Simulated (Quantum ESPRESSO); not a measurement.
```
Cs2HfF6
1.0
    6.36074     0.00000     0.00000
   -3.18037     5.50856     0.00000
    0.00000     0.00000     4.97032
Cs Hf F
2 1 6
Cartesian
  0.00000   3.67238   3.41676
  3.18037   1.83619   1.55356
  0.00000   0.00000   0.00000
  4.91936   0.83218   3.86925
 -1.73900   4.67639   1.10107
  3.18037   3.84421   3.86925
  0.00000   1.66436   1.10107
  1.44137   0.83218   3.86925
  1.73899   4.67639   1.10107
```
The cell was made here from a computed Materials Project entry: Cs1 and its equivalents moved by 0.04 Å along (0.00, 0.00, -1.00), space group kept. The parent is Cs2HfF6 in P-3m1; whether this form has been observed was not checked. Stability against distortions was not tested. The run has no spin polarisation.

A lattice sum over point charges, one formal value an element (Cs +1, Hf +4, F -1), with no Sternheimer factor, costs far less than a self-consistent run. Taken along the main axis of each site's self-consistent tensor, it gives:

```json
[
 {"site": "Cs (atoms 1, 2)", "V along that axis, point charges (a.u.)": "-0.005"},
 {"site": "Hf (atom 3)", "V along that axis, point charges (a.u.)": "0.005"},
 {"site": "F (atoms 4, 5, 6, 7, 8, 9)", "V along that axis, point charges (a.u.)": "0.129"}
]
```

How do the values of a PBE PAW density (pw.x of a modified build of Quantum ESPRESSO, JTH datasets) with the all-electron reconstruction of Petrilli and co-workers compare?


| site | Vzz, PAW (a.u.) | PAW over point charges |
|---|---|---|
| Cs | -0.098 | 22 |
| Hf | 0.916 | 190 |
| F | 0.259 | 2.0 |
  Cores are frozen. Against all-electron runs on small test molecules, this scheme's |Vzz| missed by −6 to +4 % (−29 % in KF) on F. Cs, Hf had no test against all-electron runs. Spin–orbit coupling is left out, a limit on Cs, Hf.
